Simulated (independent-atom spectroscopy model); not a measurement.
Cs₂CoS₂: electron backscattering and penetration

Material: Cs₂CoS₂, density 4.017 g/cm³ (from a DFT-relaxed cell). Monte Carlo simulation with 6000 electron tracks, free-atom Dirac elastic cross sections and the Joy-Luo stopping power; no straggling, secondaries or channelling.

Beam tilt 60° from the normal.

| beam (keV) | backscatter coefficient | mean exit energy / beam energy | depth holding 99 % of tracks (nm) | median deposition depth (nm) | radius holding 90 % of exits (nm) |
| --- | --- | --- | --- | --- | --- |
| 3 | 0.54 | 0.75 | 110 | 25 | 66 |
| 5 | 0.54 | 0.77 | 230 | 56 | 140 |
| 7 | 0.54 | 0.78 | 390 | 98 | 230 |

Run: 0.51 s of CPU time on 1 thread of Intel(R) Xeon(R) Processor @ 2.60GHz (shared host), peak memory 0.87 GiB.
